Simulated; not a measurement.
Relaxed-ion elastic tensor of Ge in space group Fd-3m (No. 227; Ge on 8b, Ge on 32e, Ge on 96g) in GPa (Voigt order), PBEsol (plane waves, PAW); density 4.63 g/cm³, 26.05 Å³ per atom.

```
 111  33.2  33.2   0.0   0.0   0.0
33.2   111  33.2   0.0   0.0   0.0
33.2  33.2   111   0.0   0.0   0.0
 0.0   0.0   0.0  38.6   0.0   0.0
 0.0   0.0   0.0   0.0  38.6   0.0
 0.0   0.0   0.0   0.0   0.0  38.6
```

Task: Is the crystal mechanically stable?

Result: Yes: the smallest eigenvalue of C is 38.6 GPa.

Task: Work out the Voigt, Reuss and Hill averages.

Result: K_V = 59.2, K_R = 59.2, K_H = 59.2; G_V = 38.8, G_R = 38.8, G_H = 38.8 GPa.

Task: Give Young's modulus, Poisson's ratio, Pugh's ratio and the universal anisotropy index.

Result: E = 9KG/(3K + G) = 95.6 GPa; ν = 0.23; K/G = 1.53 (brittle by the Pugh limit of 1.75); A_U = 5G_V/G_R + K_V/K_R − 6 = 0.00.

Task: Estimate the sound speeds and the Debye temperature.

Result: v_l = √((K + 4G/3)/ρ) = 4900 m/s, v_t = √(G/ρ) = 2900 m/s, mean 3210 m/s; Θ = (h/k)(3n/4πV)^(1/3) v_m = 322 K.

Task: Give the Zener ratio and Young's modulus along [100], [110] and [111].

Result: A = 2C44/(C11 − C12) = 0.99; 1/E = S11 − 2(S11 − S12 − S44/2)Γ with Γ = 0, 1/4, 1/3 gives 96.2, 95.4, 95.1 GPa.

Task: Solve the Christoffel equation for the three sound speeds along [100], [110], [111].

Result: Eigenvalues of C_ijkl n_j n_l equal ρv². In km/s, slowest first: [100] 2.89, 2.89, 4.91; [110] 2.89, 2.91, 4.89; [111] 2.90, 2.90, 4.89.

The workflow started from a Materials Project entry (that database holds measured and hypothetical structures alike). Its sites differ from those of the usual phase in this space group: another stacking or structure type. Symmetry was held in the PBEsol relaxation; whether a distortion lowers the energy is not shown.

Potentials: the earlier of the program's two PAW sets. The files were generated under PBE; for other functionals the program regenerates the frozen cores, and for LDA and PBEsol the local potential too.
